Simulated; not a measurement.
Task: Each is relaxed and computed with DFT-PBEsol with PAW potentials. Which is the only metal?
(A) BaCuSF, P4/nmm (Ba on 2c, Cu on 2b, S on 2c, F on 2a)
(B) SiBCN, P3m1 (B on 1b, Si on 1c, C on 1b, N on 1c)
(C) BAs, P6_422 (B on 3c, As on 3d)
(D) Re2B, P4/nmm (Re on 2a, Re on 2c, B on 2c)

Result: D, Re2B, P4/nmm (Re on 2a, Re on 2c, B on 2c). Re2B: metal; BaCuSF: gap 1.48 eV (direct); SiBCN: gap 2.40 eV (indirect); BAs: gap 0.31 eV (indirect). Constructed cells (a structure type filled with these elements, in neither database checked): Re2B, P4/nmm (Re on 2a, Re on 2c, B on 2c). Typed or built starts, not in the databases checked: SiBCN, P3m1 (B on 1b, Si on 1c, C on 1b, N on 1c); BAs, P6_422 (B on 3c, As on 3d). Not the usual ambient phase: BAs, P6_422 (B on 3c, As on 3d). Standing as an ambient phase not checked: BaCuSF, P4/nmm (Ba on 2c, Cu on 2b, S on 2c, F on 2a). All cells were relaxed under the symmetry of their starts (and spin orders); stability against distortions was not tested throughout. Rows with no word on spin ran without spin polarisation. Spin–orbit coupling is left out wherever it is not named.

Potentials: the earlier of the program's two PAW sets. The files were generated under PBE; for other functionals the program regenerates the frozen cores, and for LDA and PBEsol the local potential too.
